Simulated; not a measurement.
hypothetical ZrPbO$_{3}$ (space group R3c)

```
CELL_PARAMETERS angstrom
      2.95598     1.70664     4.89911
     -2.95598     1.70664     4.89911
      0.00000    -3.41328     4.89911
ATOMIC_POSITIONS crystal
  Pb 0.71224 0.71224 0.71224
  Pb 0.21224 0.21224 0.21224
  Zr 0.98511 0.98511 0.98511
  Zr 0.48511 0.48511 0.48511
  O  0.78532 0.26469 0.70234
  O  0.26469 0.70234 0.78532
  O  0.70234 0.78532 0.26469
  O  0.28532 0.20234 0.76469
  O  0.20234 0.76469 0.28532
  O  0.76469 0.28532 0.20234
```

The atoms are displaced by Q × the pattern below (from a DFPT mode at Γ, largest move 1; Q in Å), at fixed cell.

```tsv
atom	x	y	z
Pb1	0.000	0.000	-0.017
Pb2	0.000	0.000	-0.017
Zr3	0.000	0.000	-0.450
Zr4	0.000	0.000	-0.450
O5	-0.107	0.349	0.931
O6	0.356	-0.082	0.931
O7	-0.249	-0.267	0.931
O8	0.249	-0.267	0.931
O9	-0.356	-0.082	0.931
O10	0.107	0.349	0.931
```

Method: PBE (plane waves to 420 eV, PAW, scalar-relativistic). k mesh 7×7×7 (Γ-centred), Fermi-Dirac smearing 0.05 eV. Spin-orbit coupling is left out, though Pb is heavy. ZrPbO3 is run without spin polarisation. ZrPbO3 was placed on the given prototype; in this space group it isn't among the measured cells at hand, so it is a hypothetical phase, unless it forms under other conditions; the measured ambient cells at hand have space group No. 55. ZrPbO3 was relaxed with its symmetry unable to fall.

```json
[
 {"Q (Å)": "-0.280", "−dE/dQ from forces (eV/Å)": "4.880"},
 {"Q (Å)": "-0.233", "−dE/dQ from forces (eV/Å)": "4.107"},
 {"Q (Å)": "-0.187", "−dE/dQ from forces (eV/Å)": "3.439"},
 {"Q (Å)": "-0.140", "−dE/dQ from forces (eV/Å)": "2.788"},
 {"Q (Å)": "-0.093", "−dE/dQ from forces (eV/Å)": "2.049"},
 {"Q (Å)": "-0.047", "−dE/dQ from forces (eV/Å)": "1.135"},
 {"Q (Å)": "0.000", "−dE/dQ from forces (eV/Å)": "0.000"},
 {"Q (Å)": "0.047", "−dE/dQ from forces (eV/Å)": "-1.362"},
 {"Q (Å)": "0.093", "−dE/dQ from forces (eV/Å)": "-2.932"},
 {"Q (Å)": "0.140", "−dE/dQ from forces (eV/Å)": "-4.675"},
 {"Q (Å)": "0.187", "−dE/dQ from forces (eV/Å)": "-6.550"},
 {"Q (Å)": "0.233", "−dE/dQ from forces (eV/Å)": "-8.513"},
 {"Q (Å)": "0.280", "−dE/dQ from forces (eV/Å)": "-10.525"}
]
```

Question: What harmonic wavenumber does the curvature at Q = 0 give?

Answer: 234 cm⁻¹. E″ = 26.77 eV/Å², M = Σ mᵢ|uᵢ|² = 133.1 u, ν̃ = 521.5·√(|E″|/M).

(A displaced cell: forces are minus the slopes of the energy, force constants its curvatures, and phonons follow from these.)
